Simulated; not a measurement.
Total density of states per atom from plane-wave PAW PBE+D3(BJ), in 0.25 eV bins, energy from the Fermi level:

(E (eV), states/eV/atom): (-4.95, 0.00); (-4.70, 0.03); (-4.45, 0.07); (-4.20, 19.9); (-3.95, 0.36); (-3.70, 8.03); (-3.45, 0.20); (-3.20, 0.19); (-2.95, 0.21); (-2.70, 0.26); (-2.45, 0.33); (-2.20, 0.46); (-1.95, 0.91); (-1.70, 0.87); (-1.45, 0.92); (-1.20, 1.14); (-0.95, 1.30); (-0.70, 1.08); (-0.45, 1.91); (-0.20, 4.51); (0.05, 4.97); (0.30, 7.73); (0.55, 7.48); (0.80, 8.13); (1.05, 0.81); (1.30, 1.20); (1.55, 1.84); (1.80, 1.71); (2.05, 2.07); (2.30, 1.65); (2.55, 1.78); (2.80, 1.28); (3.05, 1.03); (3.30, 0.65); (3.55, 0.62); (3.80, 0.68); (4.05, 0.70); (4.30, 0.68); (4.55, 0.70); (4.80, 0.74)

### Question
Which of these materials gives this?
A) Tb, hcp (Mg type)
B) Mg, hcp (Mg type)
C) Zr, hcp (Mg type)
D) Os, hcp (Mg type)

### Answer
A, Tb, hcp (Mg type). Within 0.5 eV of the Fermi level: Tb 4f 76 %, Tb 5d 22 %. Projections are on Löwdin-orthogonalised atomic valence shells; empty p or d shells of many metals are not among them.

Space group P6_3/mmc (hcp (Mg type)). The PBE+D3(BJ) relaxation kept the symmetry of its start, as lowered by the spin order. Magnetic state: antiferromagnetic, chosen from 5 collinear starts compared on coarse meshes (ties went to the first, and starts can fall back to one state), not a proven ground state. Textbook magnetic order: helical, then ferromagnetic on cooling. The 4f shell is in the valence, and the state reached may lie above the lowest one. Other orbital occupations within this spin state were not tried. No Hubbard U is applied, and plain PBE wrongly puts part of the 4f shell at the Fermi level: in real Tb the 4f levels lie well below and above it, and the states at the Fermi level are mainly 5d and 6s. The pairwise dispersion correction was not fitted to metals. Spin–orbit coupling is left out wherever it is not named.

Potentials: the later of the program's two PAW sets.
